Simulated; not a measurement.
Question: Monolayer Ta$_{2}$NS$_{2}$ (M2XT2 MXene (fcc sites)-type, P-3m1 in the vacuum cell, 5 atoms) is relaxed with PBE (plane waves, PAW). What in-plane lattice and thickness result?

Answer: a = 3.314 Å; 5.45 Å between the outermost nuclei.

Electronic character: metallic. Work function: 5.10 eV. Gap with spin–orbit coupling: none. Highest zone-centre frequency: 536 cm⁻¹. Dynamical stability at Γ: no clearly imaginary mode.

The layer was typed in or built on a layer type; whether it exists free-standing was not checked. The cell was relaxed with PBE under the symmetry of its start. The workflow began spin-polarised and lost its moments. As this level gives no gap, phonon frequencies hold no LO–TO term and depend on the k-mesh and smearing (Fermi–Dirac, 0.1 eV here). Spin–orbit coupling is left out wherever it is not named.

Potentials: the later of the program's two PAW sets.
